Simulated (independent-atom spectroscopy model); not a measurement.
# Ion backscattering of LiV₃O₄

Material: LiV₃O₄, density 4.649 g/cm³ (from a DFT-relaxed cell). Simulated ion backscattering from a thin film (Rutherford cross sections with L'Ecuyer screening, mean atomic weights, no energy loss or resonances); ideal resolution, and atoms about as light as the ion give no peak.

Conditions: 0.2 MeV ¹H ions, scattering angle 170°.

```tsv
energy (keV)	assignment	relative intensity	kinematic factor	cross section (b/sr)
111.9	Li	0.55	0.5597	0.284
155.7	O	16.2	0.7786	2.08
184.9	V	100.0	0.9245	17.1
```

**Question.** How do the shares of the listed intensity compare with the atomic fractions?

**Answer.** V: 85.6 % of the intensity, 37.5 % of the atoms; O: 13.9 % of the intensity, 50.0 % of the atoms; Li: 0.5 % of the intensity, 12.5 % of the atoms. The Rutherford cross section grows roughly as Z².
